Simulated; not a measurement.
A relaxation computed with an electronic-structure code, from input to last step.

```yaml
crystal:
  lattice:
    - [0.0, 0.0, -5.2070540663]
    - [-5.8172257511, -3.3585768534, 0.0]
    - [0.0, 6.7171537067, 0.0]
  atoms:
    - { symbol: "Y", position: [0.0415560151, 0.6666666667, 0.6666666667] }
    - { symbol: In, position: [0.0415560151, 1.0, 0.3333333333] }
    - { symbol: In, position: [0.0415560151, 0.3333333333, 1.0] }
    - { symbol: "Y", position: [0.5415560151, 0.3333333333, 0.3333333333] }
    - { symbol: "Y", position: [0.5415560151, 0.6666666667, 1.0] }
    - { symbol: "Y", position: [0.5415560151, 1.0, 0.6666666667] }
    - { symbol: "N", position: [0.5834439849, 0.6666666667, 0.6666666667] }
    - { symbol: "N", position: [0.5834439849, 1.0, 0.3333333333] }
    - { symbol: "N", position: [0.5834439849, 0.3333333333, 1.0] }
    - { symbol: "N", position: [0.0834439849, 0.3333333333, 0.3333333333] }
    - { symbol: "N", position: [0.0834439849, 0.6666666667, 1.0] }
    - { symbol: "N", position: [0.0834439849, 1.0, 0.6666666667] }
basis:
  ecutwfc: 420
kpoints:
  mp_grid: { grid: [8, 6, 6] }
hamiltonian:
  xc: pbe
scf:
  occupations: { method: gaussian, width: 0.1 }
output:
  forces: true
  stress: true
  eigenvalues: true
  write_density: true
  write_potential: true
  elf: true
  volumetric_format: npy
relax:
  adjacent_minimum: "off"
  f_tol: 0.015
  max_steps: 60
  cell: { stress_tol: 0.15 }
```

```bash
dft run input.yaml --threads 2 --pin off --max-ram 5120MiB --backend cpu --events-out ev --progress --plain --runs-dir out
```

These are results of DFT PBE, scalar-relativistic, plane waves, PAW, not measurements.

Of 6 frames 5 are shown, positions in Å and forces in eV/Å; the SCF threshold varies from step to step. The basis is chosen afresh for the last frame, the zero of the energies, and at times for earlier ones too; energy and pressure step there, also at an unchanged geometry.

```xyz
12
Lattice="0.0000 0.0000 -5.2071 -5.8172 -3.3586 0.0000 0.0000 6.7172 0.0000" Properties=species:S:1:pos:R:3:forces:R:3 pbc="T T T" step=1 free_energy_over_end_meV_per_atom=23.39 pressure_GPa=-0.50
Y    -3.8782    2.2391   -0.2164    0.0000    0.0000    0.2418
In   -5.8172   -1.1195   -0.2164    0.0000    0.0000    0.3344
In   -1.9391    5.5976   -0.2164    0.0000    0.0000    0.3344
Y    -1.9391    1.1195   -2.8199    0.5589   -0.3227   -0.0708
Y    -3.8782    4.4781   -2.8199    0.0000    0.6453   -0.0708
Y    -5.8172    1.1195   -2.8199   -0.5589   -0.3227   -0.0708
N    -3.8782    2.2391   -3.0380    0.0000    0.0000   -0.1019
N    -5.8172   -1.1195   -3.0380    0.0000    0.0000   -0.4775
N    -1.9391    5.5976   -3.0380    0.0000    0.0000   -0.4775
N    -1.9391    1.1195   -0.4345    0.2739   -0.1581    0.1195
N    -3.8782    4.4781   -0.4345    0.0000    0.3162    0.1195
N    -5.8172    1.1195   -0.4345   -0.2739   -0.1581    0.1195
12
Lattice="0.0000 0.0000 -5.0347 -5.8485 -3.3766 0.0000 0.0000 6.7533 0.0000" Properties=species:S:1:pos:R:3:forces:R:3 pbc="T T T" step=2 free_energy_over_end_meV_per_atom=9.73 pressure_GPa=1.45
Y    -3.8990    2.2511   -0.1671    0.0000    0.0000   -0.7514
In   -5.8485   -1.1255   -0.2198    0.0000    0.0000    0.0148
In   -1.9495    5.6277   -0.2198    0.0000    0.0000    0.0148
Y    -1.8963    1.0948   -2.7572   -0.2158    0.1246    0.0792
Y    -3.8990    4.5636   -2.7572    0.0000   -0.2492    0.0792
Y    -5.9017    1.0948   -2.7572    0.2158    0.1246    0.0792
N    -3.8990    2.2511   -2.8764    0.0000    0.0000   -0.0185
N    -5.8485   -1.1255   -2.9954    0.0000    0.0000    0.1775
N    -1.9495    5.6277   -2.9954    0.0000    0.0000    0.1775
N    -1.9270    1.1126   -0.3782    0.0421   -0.0243    0.0493
N    -3.8990    4.5281   -0.3782    0.0000    0.0486    0.0493
N    -5.8710    1.1126   -0.3782   -0.0421   -0.0243    0.0493
12
Lattice="0.0000 0.0000 -5.0302 -5.8780 -3.3937 0.0000 0.0000 6.7873 0.0000" Properties=species:S:1:pos:R:3:forces:R:3 pbc="T T T" step=3 free_energy_over_end_meV_per_atom=6.77 pressure_GPa=0.15
Y    -3.9187    2.2624   -0.2451    0.0000    0.0000    0.0958
In   -5.8780   -1.1312   -0.1972    0.0000    0.0000   -0.0771
In   -1.9593    5.6561   -0.1972    0.0000    0.0000   -0.0771
Y    -1.9109    1.1032   -2.7480   -0.1175    0.0678   -0.1853
Y    -3.9187    4.5809   -2.7480    0.0000   -0.1357   -0.1853
Y    -5.9265    1.1032   -2.7480    0.1175    0.0678   -0.1853
N    -3.9187    2.2624   -2.9247    0.0000    0.0000    0.3139
N    -5.8780   -1.1312   -2.9684    0.0000    0.0000    0.1292
N    -1.9593    5.6561   -2.9684    0.0000    0.0000    0.1292
N    -1.9294    1.1139   -0.3729   -0.0606    0.0350    0.0140
N    -3.9187    4.5595   -0.3729    0.0000   -0.0700    0.0140
N    -5.9080    1.1139   -0.3729    0.0606    0.0350    0.0140
12
Lattice="0.0000 0.0000 -4.9250 -5.9168 -3.4161 0.0000 0.0000 6.8322 0.0000" Properties=species:S:1:pos:R:3:forces:R:3 pbc="T T T" step=4 free_energy_over_end_meV_per_atom=0.37 pressure_GPa=0.19
Y    -3.9445    2.2774   -0.3009    0.0000    0.0000   -0.0125
In   -5.9168   -1.1387   -0.2952    0.0000    0.0000   -0.0098
In   -1.9723    5.6935   -0.2952    0.0000    0.0000   -0.0098
Y    -1.9262    1.1121   -2.7638   -0.0834    0.0482   -0.0049
Y    -3.9445    4.6080   -2.7638    0.0000   -0.0963   -0.0049
Y    -5.9629    1.1121   -2.7638    0.0834    0.0482   -0.0049
N    -3.9445    2.2774   -2.7757    0.0000    0.0000    0.0164
N    -5.9168   -1.1387   -2.7862    0.0000    0.0000    0.0133
N    -1.9723    5.6935   -2.7862    0.0000    0.0000    0.0133
N    -1.9560    1.1293   -0.3127    0.0391   -0.0226    0.0013
N    -3.9445    4.5736   -0.3127    0.0000    0.0452    0.0013
N    -5.9331    1.1293   -0.3127   -0.0391   -0.0226    0.0013
12
Lattice="0.0000 0.0000 -4.9041 -5.9328 -3.4253 0.0000 0.0000 6.8506 0.0000" Properties=species:S:1:pos:R:3:forces:R:3 pbc="T T T" step=6 free_energy_over_end_meV_per_atom=0.00 pressure_GPa=-0.01
Y    -3.9552    2.2835   -0.3062    0.0000    0.0000    0.0010
In   -5.9328   -1.1418   -0.3051    0.0000    0.0000   -0.0030
In   -1.9776    5.7088   -0.3051    0.0000    0.0000   -0.0030
Y    -1.9356    1.1175   -2.7580    0.0050   -0.0029   -0.0013
Y    -3.9552    4.6156   -2.7580    0.0000    0.0058   -0.0013
Y    -5.9749    1.1175   -2.7580   -0.0050   -0.0029   -0.0013
N    -3.9552    2.2835   -2.7587    0.0000    0.0000   -0.0006
N    -5.9328   -1.1418   -2.7598    0.0000    0.0000   -0.0002
N    -1.9776    5.7088   -2.7598    0.0000    0.0000   -0.0002
N    -1.9603    1.1318   -0.3073   -0.0076    0.0044    0.0033
N    -3.9552    4.5871   -0.3073    0.0000   -0.0087    0.0033
N    -5.9501    1.1318   -0.3073    0.0076    0.0044    0.0033
```

Time: 6.6 min on 2 threads of Arm Neoverse N1, on a shared host, peak memory 0.75 GiB.